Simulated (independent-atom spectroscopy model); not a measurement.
## Ion backscattering of La₃Nd

Material: La₃Nd, density 6.325 g/cm³ (from a DFT-relaxed cell). Simulated ion backscattering from a thin film (Rutherford cross sections with L'Ecuyer screening, mean atomic weights, no energy loss or resonances); ideal resolution, and atoms about as light as the ion give no peak.

Input settings:

```yaml
task: "rbs"
elements: ["La", "Nd"]
counts: [3, 1]
density: 6.325   # g/cm^3
ion: "H"
ion_energy: 0.2   # MeV
scattering_angle: 165   # deg
```

Conditions: 0.2 MeV ¹H ions, scattering angle 165°.

```
energy (keV)  assignment  relative intensity  kinematic factor  cross section (b/sr)
       194.4          La               100.0            0.9719                   103
       194.6          Nd                36.8            0.9729                   114
```

Q: How do the shares of the listed intensity compare with the atomic fractions?

A: La: 73.1 % of the intensity, 75.0 % of the atoms; Nd: 26.9 % of the intensity, 25.0 % of the atoms. The Rutherford cross section grows roughly as Z².
